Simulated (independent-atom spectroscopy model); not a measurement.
Neutron scattering length density of ZrSiRu

Material: ZrSiRu, density 7.729 g/cm³ (from a cell in the Crystallography Open Database). Calculated from tabulated bound coherent scattering lengths (real part) and cross sections, with absorption scaled as 1/v; nuclear scattering only.

Wavelength 1.54 Å.

- Scattering length density: 3.87 × 10⁻⁶ Å⁻²
- Critical q: 0.0140 Å⁻¹
- Absorption coefficient: 0.0527 cm⁻¹
- Incoherent coefficient: 0.00896 cm⁻¹
- N × coherent cross section (no crystal structure): 0.313 cm⁻¹
- 1/e length, absorption and incoherent: 162 mm
- X-ray scattering length density at Cu Kα (rₑNΣf₁, Henke): 58.4 × 10⁻⁶ Å⁻²
